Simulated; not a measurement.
## Relaxing an invented RbSrCl3 structure

Method: DFT PBE, scalar-relativistic, plane waves, PAW. Cutoff 420 eV, Gaussian smearing, Γ-centred meshes. Cell and atoms relax first on a coarse mesh and then on a finer one. In between, the cell is made exact in the group found at 0.06 Å. In metals the finer mesh still leaves noise of several meV/atom or more. The steps can't lower the symmetry of their start. No spin polarisation.

The cell of RbSrCl3 is invented: random cell by space group and Wyckoff sites (P4/mmm, No. 123). Its size is a rough estimate.

Space group P4/mmm (No. 123). a = 4.906 Å, b = 4.906 Å, c = 8.850 Å, α = 90.00°, β = 90.00°, γ = 90.00°
```tsv
atom	site	symmetry	x	y	z
Rb	1c	4/mmm	0.5000	0.5000	0.0000
Sr	1d	4/mmm	0.5000	0.5000	0.5000
Cl	2e	mmm.	0.0000	0.5000	0.5000
Cl	1b	4/mmm	0.0000	0.0000	0.5000
```

Formation energies are uncorrected and refer to the elements' standard structures at the same level (Cl₂ as a molecule).

Problem. Which structure results?

Solution. The symmetry stays P4/mmm (No. 123). The volume per atom grows by 35.7 %, from 42.6 to 57.8 Å³. The shortest distance goes from 2.45 Å (Sr–Cl and Cl–Cl) to 2.96 Å (Sr–Cl and Cl–Cl). The ratio c/a of the conventional cell changes by a factor of 0.77. The energy falls by about 0.81 eV/atom (the start's value is from the coarse mesh). Conventional cell: a = 5.923 Å, c = 8.241 Å. Rb is surrounded by 2 Sr at 4.12 Å; Sr is surrounded by 4 Cl at 2.96 Å and 2 Rb at 4.12 Å; around Cl on a site of symmetry mmm lie 2 Cl at 2.96 Å and 2 Sr at 2.96 Å; Cl on a site of symmetry 4/mmm is surrounded by 4 Cl at 2.96 Å (long against the sum of covalent radii).

```
Rb Sr Cl
1.0
     5.92290    0.00000    0.00000
     0.00000    5.92290    0.00000
     0.00000    0.00000    8.24097
Rb Sr Cl
1 1 3
Direct
  0.50000 0.50000 0.00000
  0.50000 0.50000 0.50000
  0.00000 0.50000 0.50000
  0.50000 0.00000 0.50000
  0.00000 0.00000 0.50000
```

Problem. How does it come out in energy, and is it a metal?

Solution. The formation energy is −1.04 eV/atom and the gap on the 6×6×6 mesh of the 5-atom cell is 0 eV (a metal).

It lies below the elements, which doesn't yet make it stable against other compounds or structures.

The last run used Gaussian smearing of 0.10 eV. The cell is a metal run without spin; a magnetic state may lie lower. A structure relaxed within its symmetry needn't be a true minimum. In all, the 3 runs took 2.6 min on 1 thread of Intel(R) Xeon(R) Platinum 8259CL CPU @ 2.50GHz (Skylake/Cascade Lake), on a shared host.
